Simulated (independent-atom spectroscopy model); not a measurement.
Simulated for a thin foil from relativistic binary-encounter-Bethe cross sections with tabulated yields, Coster-Kronig feeding and branching; no absorption or detector response. Only a fixed set of main lines is modelled (Kα, Kβ; from Sc Lℓ, Lη, Lα, Lβ1-4,6,15, Lγ1-3; from Gd Mα and Mβ, which are rough), and Siegbahn partners within 80 eV are merged at their weighted mean. Lines under 0.5 % are left out. Conditions: 100 keV beam, spectrum up to 20 keV.

Q: Which composition gives this spectrum?

```
energy (keV)  relative intensity
       0.525                15.4
       1.120                 2.7
       1.155                 1.0
       1.282                57.6
       1.317                24.3
       1.384                 3.4
       3.954                 3.9
       4.331                 1.2
       4.465               100.0
       4.827                44.3
       4.897                17.4
       4.994                0.87
       5.157                15.8
       5.531                 7.2
       5.804                 4.0
      10.532                39.7
      11.724                 5.8
```

In this model the signal per atom, relative to the largest, is 0.535 for the peak at 0.525, 1.00 for the peak at 1.282, 0.868 for the peak at 4.465.

A. Ba₂As₆O₁₁
B. BaAs₂O₆
C. Ba₄As₂O
D. Ba₃As₂O₈

A: C. Assignments: 0.525 O Kα1,2, 1.120 As Lℓ, 1.155 As Lη, 1.282 As Lα1,2, 1.317 As Lβ1, 1.384 As Lβ3,4, 3.954 Ba Lℓ, 4.331 Ba Lη, 4.465 Ba Lα1,2, 4.827 Ba Lβ1, 4.897 Ba Lβ3,4, 4.994 Ba Lβ6, 5.157 Ba Lβ2,15, 5.531 Ba Lγ1, 5.804 Ba Lγ2,3, 10.532 As Kα1,2, 11.724 As Kβ1,3. Intensity over signal per atom gives O 15.4/0.535 ≈ 29, As 57.6/1.00 ≈ 58, Ba 100.0/0.868 ≈ 120, in the ratio 1 : 2 : 4.
